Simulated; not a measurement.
The cell below belongs to a search over invented structures; it isn't taken from experiment.

Input and command of a plane-wave DFT calculation:

```yaml
crystal:
  lattice:
    - [4.311426757, 0.0, 0.0]
    - [0.0, 4.311426757, 0.0]
    - [0.0, 0.0, 5.096043798]
  atoms:
    - { symbol: Sm, position: [0.0, 0.0, 0.0] }
    - { symbol: Sb, position: [0.5, 0.5, 0.0] }
    - { symbol: Pd, position: [0.5, 0.5, 0.5] }
basis:
  ecutwfc: 690
kpoints:
  mp_grid: { grid: [12, 12, 10] }
hamiltonian:
  xc: pbe
  pseudopotentials:
    kind: paw
    paw: { Sm: "pseudopotentials/pbe/nc/lanthanide_3plus/Sm.nc.paw" }
scf:
  occupations: { method: gaussian, width: 0.1 }
output:
  forces: true
  stress: true
  eigenvalues: true
  write_density: true
  write_potential: true
  elf: true
  volumetric_format: npy
relax:
  adjacent_minimum: "off"
  f_tol: 0.01
  max_steps: 80
  cell: { stress_tol: 0.05 }
```

```bash
dft run input.yaml --threads 1 --pin off --max-ram 2560MiB --backend cpu --events-out ev --progress --plain --runs-dir out
```

Processor: Arm Neoverse V2, 1 thread, on a host shared with other jobs.

Problem. How long does it run, and how much memory does it take?

Solution. About 2.5 min, peak memory 0.89 GiB. It solves 27 bands at 168 k points (after reduction by symmetry) with about 3897 plane waves (on the last cell), in 28 SCF iterations over 4 ionic steps.

With its 4f electrons in the core of a norm-conserving potential, the lanthanide is trivalent by construction, without f bands, f moments or other valences.
